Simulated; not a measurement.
Relaxed ZrN (rock salt):

```
CELL_PARAMETERS angstrom
      0.00000     2.29307     2.29307
      2.29307     0.00000     2.29307
      2.29307     2.29307     0.00000
ATOMIC_POSITIONS crystal
  N  0.00000 0.00000 0.00000
  Zr 0.50000 0.50000 0.50000
```

In this cell atom 1 (N, nearest neighbour Zr at 2.293 Å; its periodic images, 3.2 Å or more away, move with it) is moved by u·(0.707, 0.707, 0.000) + v·(0.000, 0.000, 1.000); the rest is frozen.

Calculation: r2SCAN (plane waves to 500 eV, PAW, scalar-relativistic). k mesh 14×14×14 (Γ-centred), Fermi-Dirac smearing 0.05 eV. E stands for the smeared free energy. Points where atoms come too close for the PAW data are left out (x in tables, blank in figures). With partly filled bands, energies and forces of such displacements shift with the k mesh and the smearing. ZrN is run without spin polarisation. ZrN was relaxed with its symmetry unable to fall. The zero of ΔE is the undisplaced structure. Axes are in Å.

**Question.** What ΔE (eV/cell) does the calculation give at all points of the grid u = -0.570, -0.380, -0.190, 0.000, 0.190, 0.380, 0.570 by v = -0.570, -0.380, -0.190, 0.000, 0.190, 0.380, 0.570?

**Answer.** ΔE (eV/cell), with u across and v down:

```
v \ u   -0.570  -0.380  -0.190  0.000  0.190  0.380  0.570
------  ------  ------  ------  -----  -----  -----  -----
-0.570       x       x       x      x      x      x      x
-0.380   1.950   1.390   0.973  0.828  0.973  1.390  1.950
-0.190   1.709   0.906   0.369  0.193  0.369  0.906  1.709
0.000    1.611   0.746   0.187  0.000  0.187  0.746  1.611
0.190    1.709   0.906   0.369  0.193  0.369  0.906  1.709
0.380    1.950   1.390   0.973  0.828  0.973  1.390  1.950
0.570        x       x       x      x      x      x      x
```

(A displaced cell: forces are minus the slopes of the energy, force constants its curvatures, and phonons follow from these.)
